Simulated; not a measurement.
Cl (molecular I2 type, Cmce) at seven volumes, DFT-LDA with PAW potentials, shape and atoms relaxed at each. One row is withheld.

```csv
V (Å³/atom),P (GPa),gap on the k-mesh (eV)
20.370,2.28,1.81
21.042,1.33,1.82
21.713,?,?
22.385,0.00,1.86
23.057,-0.45,1.88
23.728,-0.77,1.88
24.400,-1.00,1.89
```

Q: Fit the shown pressures and predict the withheld one.

A: P = (3/2)B₀(x^(7/2) − x^(5/2))[1 + (3/4)(B′ − 4)(x − 1)] with x = (V₀/V)^(2/3). Least squares on the six rows gives V₀ = 22.381 Å³/atom, B₀ = 16.7 GPa, B′ = 8.13. At V = 21.713, x = 1.0204 and P = 0.57 GPa. The run itself gave 0.59 GPa.

Q: Do the same for the gap.

A: A parabola in y = ln(V/V₀) gives E_g = 1.86 + (0.5)y + (-1)y² eV, with coefficients rounded here; at y = -0.0303 the unrounded fit gives 1.85 eV. The run gave 1.84 eV.

Symmetry was held in the LDA relaxation. The substance is a gas or liquid at ambient conditions; this is its low-temperature solid. The volume lies over 15 % below that of the usual cell of this phase: LDA binds the molecules to each other too strongly. A crystal of weakly bound molecules computed without a dispersion correction: the cell and the soft elastic constants depend strongly on that.

Potentials: the later of the program's two PAW sets.
